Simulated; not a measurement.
# Cu: an elastic run with occupations gaussian, width 1.5 eV

Theory: DFT LDA, scalar-relativistic, plane waves, PAW.

Launched with:
```bash
dft run input.yaml --threads 1 --pin off --max-ram 3072MiB --backend cpu --events-out ev --progress --plain --runs-dir out
```

Input (bare energies are in eV):
```yaml
crystal:
  lattice:
    - [-1.427834344, 1.427834344, 1.3413077449]
    - [1.427834344, -1.427834344, 1.3413077449]
    - [1.427834344, 1.427834344, -1.3413077449]
  atoms:
    - { symbol: Cu, position: [0.0, 0.0, 0.0] }
basis:
  ecutwfc: 420
kpoints:
  mp_grid: { grid: [24, 24, 24] }
hamiltonian:
  xc: lda
scf:
  occupations: { method: gaussian, width: 1.5 }
  max_iter: 90
output:
  forces: true
  stress: true
  eigenvalues: true
elastic:
  mode: relaxed_ion
  stencil: two_point
```

From the output:
```
--- Elastic constants: 4 strain directions × 2 members + reference (group order 16) ---
  dense FFT box of the reference and of every strained cell: 18×18×18
  strains applied: 11, 33, 23, 12; error gains: componentwise 1.00 (the most a stress slope's error grows in a printed constant), spectral 1.41 (1 for all six strains in a standard setting)
  C = ∂σ_k/∂η_j (tension-positive GPa; Voigt order 11 22 33 23 13 12):
       172.918    202.727    182.190      0.000      0.000      0.000
       202.727    172.918    182.190     -0.000      0.000      0.000
       182.298    182.298    205.465      0.000      0.000      0.000
         0.000      0.000      0.000    119.304      0.000      0.000
         0.000      0.000      0.000      0.000    119.304     -0.000
         0.000      0.000      0.000      0.000      0.000    138.560
  reference stress σ⁰ (GPa):     -2.603     -2.603     -2.756      0.000     -0.000     -0.000
  C* (energy form; C + prestress term) asymmetry max|C*_kj − C*_jk| = 4.433e-2 GPa — a small one proves nothing (zero by symmetry where the batch's group is 432, −43m or m−3m); a large one is finite-difference/SCF noise where every solve ...
  moduli (Voigt/Reuss/Hill, GPa): K = 187.30/186.74/187.02   G = 74.37/81.48/77.92   E = 205.27   ν = 0.317
  mechanically stable: NO (min eigenvalue of sym C = -29.81 GPa)
  strain η (Voigt 11):  stress-route row diagonal C_11 = 172.92 GPa, energy-path curvature d²(F+E_count+ΔE)/dδ²/Ω₀ = 173.24 GPa
         δ    σ_11 (GPa) F (eV) n_scf n_hpsi n_pw
    -2.000e-3      -2.9512       -6555.8738559       7  491874    228   relax 0 steps, max|allowed force component| 0.00e0 eV/Å
     2.000e-3      -2.2595       -6555.8745660       5  371410    228   relax 0 steps, max|allowed force component| 0.00e0 eV/Å
  strain η (Voigt 33):  stress-route row diagonal C_33 = 205.47 GPa, energy-path curvature d²(F+E_count+ΔE)/dδ²/Ω₀ = 205.33 GPa
         δ    σ_33 (GPa) F (eV) n_scf n_hpsi n_pw
    -2.000e-3      -3.1702       -6555.8738295       7  265813    228   relax 0 steps, max|allowed force component| 0.00e0 eV/Å
     2.000e-3      -2.3483       -6555.8745828       5  223445    228   relax 0 steps, max|allowed force component| 0.00e0 eV/Å
  strain η (Voigt 23):  stress-route row diagonal C_44 = 119.30 GPa, energy-path curvature d²(F+E_count+ΔE)/dδ²/Ω₀ = 120.90 GPa
         δ    σ_23 (GPa) F (eV) n_scf n_hpsi n_pw
    -2.000e-3      -0.2386       -6555.8742179       6  941143    228   relax 0 steps, max|allowed force component| 0.00e0 eV/Å
     2.000e-3       0.2386       -6555.8742179       5  817511    228   relax 0 steps, max|allowed force component| 0.00e0 eV/Å
  strain η (Voigt 12):  stress-route row diagonal C_66 = 138.56 GPa, energy-path curvature d²(F+E_count+ΔE)/dδ²/Ω₀ = 139.82 GPa
         δ    σ_12 (GPa) F (eV) n_scf n_hpsi n_pw
    -2.000e-3      -0.2771       -6555.8742149       5  416877    228   relax 0 steps, max|allowed force component| 0.00e0 eV/Å
     2.000e-3       0.2771       -6555.8742149       4  389529    228   relax 0 steps, max|allowed force component| 0.00e0 eV/Å
```

The run took 2.7 min on 1 thread of Intel(R) Xeon(R) Processor @ 2.70GHz, on a shared host, peak memory 0.95 GiB.

Beside the reference run (Cutoff 420 eV, 24×24×24 k-points (Γ-centred), Fermi-Dirac smearing of 0.15 eV. No spin polarisation.), the elastic coefficients (GPa; two-point stencil, strain 0.002 and ions relaxed unless stated):
| setting | C11 | C12 | C44 | C33 | C13 | C66 |
| --- | --- | --- | --- | --- | --- | --- |
| reference run | 168.5 | 201.6 | 113.3 | 202.8 | 182.3 | 133.8 |
| occupations gaussian, width 1.5 eV | 172.9 | 202.7 | 119.3 | 205.5 | 182.2 | 138.6 |

In a metal, frequencies and elastic constants depend on the k mesh and the smearing, soft modes and shear constants most.

